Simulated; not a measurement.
BiTeBr:
```cif
data_BiBrTe
_chemical_formula_sum 'Bi1 Te1 Br1'
_space_group_name_H-M_alt 'P3m1'
_space_group_IT_number 156
_space_group_name_Hall 'P 3 -2"'
_cell_length_a 4.29570
_cell_length_b 4.29570
_cell_length_c 6.67990
_cell_angle_alpha 90.000
_cell_angle_beta 90.000
_cell_angle_gamma 120.000
loop_
_atom_site_label
_atom_site_type_symbol
_atom_site_symmetry_multiplicity
_atom_site_Wyckoff_symbol
_atom_site_fract_x
_atom_site_fract_y
_atom_site_fract_z
_atom_site_occupancy
Bi1 Bi 1 a 0.00000 0.00000 0.00687 1
Te1 Te 1 b 0.33333 0.66667 0.26599 1
Br1 Br 1 c 0.66667 0.33333 0.72714 1
```

Relaxed at zero pressure with DFT-r²SCAN+D4 with PAW potentials.

Q: The volume is raised by 3 % and shape and atoms relax at that volume. What pressure results, and how do the axes share the change?

A: -0.4 GPa; a 0.5 %, b 0.5 %, c 2.1 %; the energy rises by 2 meV/atom.

Q: The gap sampled on the k-mesh is 1.50 eV before. And after?

A: 1.57 eV.

Q: Give the new structure.

A: 
Space group P3m1 (No. 156); a = b = 4.3155 Å, c = 6.8174 Å, α = β = 90.00°, γ = 120.00°

| atom | site | symmetry | x | y | z |
|---|---|---|---|---|---|
| Bi | 1a | 3m. | 0.0000 | 0.0000 | 0.0065 |
| Te | 1b | 3m. | 0.3333 | 0.6667 | 0.2600 |
| Br | 1c | 3m. | 0.6667 | 0.3333 | 0.7335 |

The phase is kept; no other phase was compared at this pressure.

The workflow started from a Materials Project entry (that database holds measured and hypothetical structures alike); the Crystallography Open Database copy checked does not list it. With Te and Br taken as one species the cell has the higher symmetry P-3m1, so it may be an ordered model of a mixed-site phase. Its standing as an ambient phase is unchecked. The r²SCAN+D4 relaxation kept the symmetry of its start; whether a distortion lowers the energy is not shown. Spin–orbit coupling is left out wherever it is not named.

Potentials: the later of the program's two PAW sets.
